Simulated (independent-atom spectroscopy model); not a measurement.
X-ray reflectivity of Rh / GaN

Calculated: specular X-ray reflectivity by Parratt recursion with Névot-Croce roughness and Henke factors; no beam divergence or background; θ is the grazing angle of incidence, not 2θ. Photon energy 6930.3 eV; layers from the top.

| layer | density (g/cm³) | thickness (nm) | roughness of its top (nm) |
| --- | --- | --- | --- |
| Rh | 11.27 | 7.15 | 0.51 |
| GaN | 6.15 | substrate | 0.75 |

| θ (°) | log₁₀ R |
| --- | --- |
| 0.1 | -0.02 |
| 0.15 | -0.03 |
| 0.2 | -0.04 |
| 0.25 | -0.05 |
| 0.3 | -0.07 |
| 0.35 | -0.09 |
| 0.4 | -0.15 |
| 0.45 | -0.25 |
| 0.5 | -0.37 |
| 0.55 | -0.51 |
| 0.6 | -0.69 |
| 0.65 | -0.91 |
| 0.7 | -1.18 |
| 0.75 | -1.49 |
| 0.8 | -1.85 |
| 0.85 | -2.22 |
| 0.9 | -2.47 |
| 0.95 | -2.49 |
| 1 | -2.42 |
| 1.05 | -2.38 |
| 1.1 | -2.38 |
| 1.15 | -2.42 |
| 1.2 | -2.50 |
| 1.25 | -2.62 |
| 1.3 | -2.77 |
| 1.35 | -2.95 |
| 1.4 | -3.16 |
| 1.45 | -3.38 |
| 1.5 | -3.56 |
| 1.55 | -3.66 |
| 1.6 | -3.68 |
| 1.65 | -3.66 |
| 1.7 | -3.64 |
| 1.75 | -3.64 |
| 1.8 | -3.67 |
| 1.85 | -3.73 |
| 1.9 | -3.81 |
| 1.95 | -3.92 |
| 2 | -4.05 |
| 2.05 | -4.19 |
| 2.1 | -4.34 |
| 2.15 | -4.48 |
| 2.2 | -4.58 |
| 2.25 | -4.66 |
| 2.3 | -4.70 |
| 2.35 | -4.72 |
| 2.4 | -4.75 |
| 2.45 | -4.78 |
| 2.5 | -4.84 |
| 2.55 | -4.90 |

The reflectivity stays below one half from 0.5° on. Away from its ends the grid shows 2 minima deeper than 0.02 in log₁₀ R, and log₁₀ R is -4.9 at 2.55°.
